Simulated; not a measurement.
Nb2OSSe:
```
CELL_PARAMETERS angstrom
      4.05887     0.00000     0.00000
      0.00000     4.05887     0.00000
      0.00000     0.00000    33.00000
ATOMIC_POSITIONS crystal
  O  0.00000 0.00000 0.48016
  Nb 0.50000 0.00000 0.49738
  Nb 0.00000 0.50000 0.49738
  Se 0.50000 0.50000 0.55180
  S  0.50000 0.50000 0.44820
```
Free-standing layer in the xy plane with vacuum along z and no interaction between images.

Relaxed with PBE. Special points in fractions of this cell's reciprocal vectors: M (0.500, 0.500, 0.000); Γ (0.000, 0.000, 0.000); X (0.000, 0.500, 0.000).

**Question.** List the band energies nearest the Fermi level at these points for PBE with spin–orbit coupling (plane waves, PAW).

**Answer.** In eV from the Fermi level; about four levels below and three above (degenerate sets whole), none deeper than 8.9 eV; points with the same levels are listed once.

| k | below | above |
|---|---|---|
| M | -1.36 -1.36 -0.58 -0.58 | 1.38 1.38 1.87 1.87 |
| Γ | -2.09 -2.09 -0.34 -0.34 | 0.37 0.37 1.65 1.65 |
| X | -0.75 -0.75 -0.05 -0.05 | 0.01 0.01 0.48 0.48 |

Space group P4mm (V2Se2O-type). The layer was typed in or built on a layer type; whether it exists free-standing was not checked. The PBE relaxation kept the symmetry of its start; whether a distortion lowers the energy is not shown. The workflow began spin-polarised and lost its moments.

Potentials: the later of the program's two PAW sets.
